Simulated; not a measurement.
C2NiS2 in space group P6/mmm (No. 191; C on 6l, S on 6l, Ni on 3f) at seven volumes, r²SCAN+D4 in a plane-wave PAW code, shape and atoms relaxed at each. One row is withheld.

```json
[
 {"V (Å³/atom)": "13.175", "P (GPa)": "4.83"},
 {"V (Å³/atom)": "13.609", "P (GPa)": "2.76"},
 {"V (Å³/atom)": "14.044", "P (GPa)": "?"},
 {"V (Å³/atom)": "14.478", "P (GPa)": "0.00"},
 {"V (Å³/atom)": "14.912", "P (GPa)": "-0.80"},
 {"V (Å³/atom)": "15.347", "P (GPa)": "-1.33"},
 {"V (Å³/atom)": "15.781", "P (GPa)": "-1.66"}
]
```

Q: Fit the shown pressures and predict the withheld one.

A: Third-order Birch–Murnaghan: P = (3/2)B₀(x^(7/2) − x^(5/2))[1 + (3/4)(B′ − 4)(x − 1)] with x = (V₀/V)^(2/3). Least squares on the six rows gives V₀ = 14.485 Å³/atom, B₀ = 31.91 GPa, B′ = 10.66. At V = 14.044, x = 1.0208 and P = 1.16 GPa. The run itself gave 1.20 GPa.

A constructed cell: flat Ni3(C6S6) sheets, a layered metal–organic framework, stacked eclipsed; neither database checked (COD, Materials Project) lists it. Whether it is the stable phase at ambient conditions was not checked. The cell was relaxed with r²SCAN+D4 under the symmetry of its start; its stability against distortions is not shown here. The run is not spin-polarised.

Potentials: the later of the program's two PAW sets.
